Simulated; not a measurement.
Sn (beta-Sn type, space group I4_1/amd)

```
CELL_PARAMETERS angstrom
     -2.91656     2.91656     1.57902
      2.91656    -2.91656     1.57902
      2.91656     2.91656    -1.57902
ATOMIC_POSITIONS crystal
  Sn 0.75000 0.25000 0.50000
  Sn 0.00000 0.00000 0.00000
```

In each cell atom 2 (Sn, nearest neighbour Sn at 3.022 Å; its periodic images, 3.158 Å or more away, move with it) moves by s·(-0.965, 0.000, -0.261) (towards the nearest neighbour), the rest being held.

All values below come from PBEsol (plane waves to 420 eV, PAW, scalar-relativistic). k mesh 13×13×13 (Γ-centred), Fermi-Dirac smearing 0.05 eV. Energies are smeared free energies. With partly filled bands, energies and forces of such displacements shift with the k mesh and the smearing. Sn was relaxed with its symmetry unable to fall. The PAW data are the program's earlier set. The zero of ΔE is the undisplaced structure.

```csv
s (Å),ΔE (eV/cell)
-0.910,2.187
-0.728,1.192
-0.546,0.587
-0.364,?
-0.182,?
0.000,0.000
0.182,0.067
0.364,0.314
0.546,0.881
0.728,?
0.910,4.113
```

Q: Complete the blanks.

A: 
- -0.364, ΔE (eV/cell): 0.236
- -0.182, ΔE (eV/cell): 0.058
- 0.728, ΔE (eV/cell): 2.009

(A displaced cell: forces are minus the slopes of the energy, force constants its curvatures, and phonons follow from these.)
